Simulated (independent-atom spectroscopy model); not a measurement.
## X-ray reflectivity of Nb / SiC

Calculated: specular X-ray reflectivity by Parratt recursion with Névot-Croce roughness and Henke factors; no beam divergence or background; θ is the grazing angle of incidence, not 2θ. Photon energy 8047.8 eV; layers from the top.

| layer | density (g/cm³) | thickness (nm) | roughness of its top (nm) |
| --- | --- | --- | --- |
| Nb | 8.41 | 33.8 | 0.7 |
| SiC | 3.21 | substrate | 0.75 |

```
θ (°)  log₁₀ R
 0.08    -0.01
 0.11    -0.02
 0.14    -0.02
 0.17    -0.03
  0.2    -0.03
 0.23    -0.04
 0.26    -0.05
 0.29    -0.06
 0.32    -0.08
 0.35    -0.10
 0.38    -0.18
 0.41    -0.60
 0.44    -0.71
 0.47    -1.37
  0.5    -1.14
 0.53    -1.36
 0.56    -2.00
 0.59    -1.57
 0.62    -1.71
 0.65    -2.41
 0.68    -2.10
 0.71    -1.95
 0.74    -2.36
 0.77    -2.86
  0.8    -2.36
 0.83    -2.37
 0.86    -2.89
 0.89    -3.13
 0.92    -2.68
 0.95    -2.74
 0.98    -3.29
 1.01    -3.44
 1.04    -3.01
 1.07    -3.06
  1.1    -3.60
 1.13    -3.80
 1.16    -3.34
 1.19    -3.36
 1.22    -3.85
 1.25    -4.18
 1.28    -3.68
 1.31    -3.65
 1.34    -4.06
 1.37    -4.56
  1.4    -4.05
 1.43    -3.94
 1.46    -4.27
 1.49    -4.88
 1.52    -4.44
 1.55    -4.25
 1.58    -4.48
 1.61    -5.11
 1.64    -4.86
 1.67    -4.57
  1.7    -4.71
 1.73    -5.28
 1.76    -5.30
 1.79    -4.93
 1.82    -4.97
 1.85    -5.43
```

The reflectivity stays below one half from 0.41° on. Away from its ends the grid shows 12 minima deeper than 0.02 in log₁₀ R, and log₁₀ R is -5.4 at 1.85°.
